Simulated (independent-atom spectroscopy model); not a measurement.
## Angle-resolved photoemission from 2.1 nm Be on MgO

Calculated: angle-resolved photoelectron peak ratio of a uniform film on a substrate, with effective attenuation lengths from TPP-2M inelastic mean free paths (nominal band gaps) corrected for elastic scattering by the single-scattering albedo, Dirac-Hartree-Slater cross sections, magic-angle geometry in the dipole approximation. Angles are from the surface normal. Film Be (1.78 g/cm³) on MgO (3.58 g/cm³), photon energy 5414.7 eV, peaks Be 1s (film) and Mg 1s (substrate).

Attenuation lengths: 9.61 nm for the film peak in the film, 7.73 nm for the substrate peak in the film and 7.19 nm in the substrate.

The ratio is R = R∞·[1 − exp(−d/(L_f cos θ))]/exp(−d/(L_s cos θ)), with L_f and L_s the first two lengths and R∞ = 0.02835 the ratio of the bulk signals, which holds the third.

| emission angle (°) | film/substrate ratio |
| --- | --- |
| 0 | 0.00730 |
| 10 | 0.00743 |
| 20 | 0.00785 |
| 30 | 0.00865 |
| 40 | 0.0100 |
| 45 | 0.0111 |
| 50 | 0.0125 |
| 55 | 0.0144 |
